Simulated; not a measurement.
OsC:
```
OsC
1.0
    2.66642     0.00000     0.00000
    0.00000     2.66642     0.00000
    0.00000     0.00000     2.66642
Os C
1 1
Direct
  0.00000   0.00000   0.00000
  0.50000   0.50000   0.50000
```

Relaxed with PBEsol. Special points in fractions of this cell's reciprocal vectors: Γ (0.000, 0.000, 0.000); X (0.000, 0.500, 0.000); M (0.500, 0.500, 0.000); R (0.500, 0.500, 0.500).

Question: List the band energies nearest the Fermi level at these points for plane-wave PAW PBEsol with spin–orbit coupling.

Answer: In eV from the Fermi level; about four levels below and three above (degenerate sets whole), none deeper than 8.9 eV; points with the same levels are listed once.

| k | below | above |
|---|---|---|
| Γ | -0.41 -0.41 -0.41 -0.41 | 0.04 0.04 0.04 0.04 |
| X | -4.98 -4.98 -4.68 -4.68 | 0.72 0.72 2.22 2.22 |
| M | -2.37 -2.37 -2.02 -2.02 | 0.82 0.82 1.65 1.65 |
| R | -8.48 -8.48 | 2.78 2.78 2.78 2.78 |

Space group Pm-3m (CsCl type). The cell is a constructed one: a structure type filled with these elements; neither database checked (COD, Materials Project) lists it. Whether it is the stable phase at ambient conditions was not checked. The cell was relaxed with PBEsol under the symmetry of its start. At this level the phase is dynamically unstable (imaginary phonons). The run is not spin-polarised.

Potentials: the earlier of the program's two PAW sets. The files were generated under PBE; for other functionals the program regenerates the frozen cores, and for LDA and PBEsol the local potential too.
